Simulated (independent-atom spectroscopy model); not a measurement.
# Simulated characterisation of MgMn₂Se₄O₁₂

Density 3.628 g/cm³ (from a DFT-relaxed cell); formula mass 642 g/mol; mass fractions Mg 3.8 %, Mn 17.1 %, Se 49.2 %, O 29.9 %.

**X-ray optical constants.** With n = 1 − δ + iβ, δ and β are computed by summing Henke factors over the formula unit; they are rough near edges. The attenuation length counts photoabsorption alone, and no critical angle is given where β exceeds 0.3 δ.

| hν (eV) | δ | β | attenuation length (μm) | critical angle (°) |
| --- | --- | --- | --- | --- |
| 91.9 | 2.856e-02 | 2.007e-02 | 0.0535 | – |
| 524.9 | 1.539e-03 | 4.012e-04 | 0.469 | 3.18 |
| 2293.2 | 1.303e-04 | 2.313e-05 | 1.86 | 0.925 |
| 2984.3 | 7.801e-05 | 8.893e-06 | 3.72 | 0.716 |
| 5414.7 | 2.334e-05 | 9.669e-07 | 18.8 | 0.391 |
| 6403.8 | 1.638e-05 | 5.143e-07 | 30.0 | 0.328 |
| 9120 | 8.188e-06 | 2.500e-07 | 43.3 | 0.232 |
| 14700 | 3.165e-06 | 1.563e-07 | 42.9 | 0.144 |
| 15600 | 2.824e-06 | 1.258e-07 | 50.3 | 0.136 |
| 22162.9 | 1.412e-06 | 3.398e-08 | 131 | 0.0963 |

The total electron density is 1.00 per Å³.

**Photoelectron survey.** Simulated without chemical shifts from Dirac-Slater cross sections, dipole angular factors and TPP-2M paths; analyser transmission is flat. The TPP-2M gap parameter is set to 0, which shortens the paths if the solid is an insulator. Listed are full shells bound by more than 14 eV, with kinetic energy above 150 eV and area above 1 % of the strongest (a doublet is listed only if both partners pass the cuts on binding and kinetic energy, and then whole if its stronger partner passes 1 %); Auger lines and the 2s levels of N, O and F are left out, and shallow levels are bands in real solids.

Conditions: photon energy 1486.7 eV, 54.7° between source and analyser.

```
binding energy (eV)  assignment  relative intensity
               47.2       Mn 3p                11.1
               49.3       Mg 2p                 1.3
               54.6    Se 3d5/2                21.1
               55.5    Se 3d3/2                14.5
               82.3       Mn 3s                 5.2
               88.6       Mg 2s                 2.2
              160.7    Se 3p3/2                44.1
              166.5    Se 3p1/2                22.8
              229.6       Se 3s                20.3
              532.0        O 1s               100.0
              638.7    Mn 2p3/2                46.5
              649.9    Mn 2p1/2                23.9
              769.1       Mn 2s                19.7
             1303.0       Mg 1s                10.9
```
